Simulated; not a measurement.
**From formation energies to a reaction energy: Sc2Pb**

All numbers below come from DFT PBE, scalar-relativistic, plane waves, PAW. Settings: cutoff 420 eV, Γ-centred meshes spaced at most about 0.3 Å⁻¹, and about 0.25 Å⁻¹ or finer for metals (2π included), Gaussian smearing. Spin is collinear in cells that carry moments; the others ran without spin or lost their moments.

Energies over the elements count from the elements' standard structures at the same level, with no fitted energy shifts.

Temperature and zero-point effects are left out. These runs have no spin–orbit coupling, which can matter for Pb. The magnetic state reached may not be the lowest.

A trial structure of Sc2Pb (reached from: random cell; relaxed: space group P6/mmm (No. 191), a = 5.110 Å, c = 3.204 Å) has a formation energy of 0.011 eV/atom. At its composition the lowest mixture among the elements and 5 reference phases computed alike (others may be missing) consists of these:

```
            phase   source  ΔE_f (eV/atom)
       Sc (solid)  element           0.000
Sc5Pb3 (P6_3/mcm)      COD          -0.471
```

Question: Write the balanced decomposition and find its energy per atom, per formula unit and per mole of formula units.

Answer: Balancing Sc and Pb gives 3 Sc2Pb → Sc + Sc5Pb3. The left side holds 9 atoms, and the products take 1/9 (Sc) and 8/9 (Sc5Pb3) of them. The mixture therefore lies at 1/9 × (0.000) + 8/9 × (-0.471) = -0.419 eV/atom. The reaction energy is -0.419 − (0.011) = -0.430 eV/atom. Times 3 atoms that is -1.290 eV per Sc2Pb, and times 96.485 it is -124 kJ per mole of Sc2Pb. Decomposition is downhill, so the trial structure is unstable against this mixture.
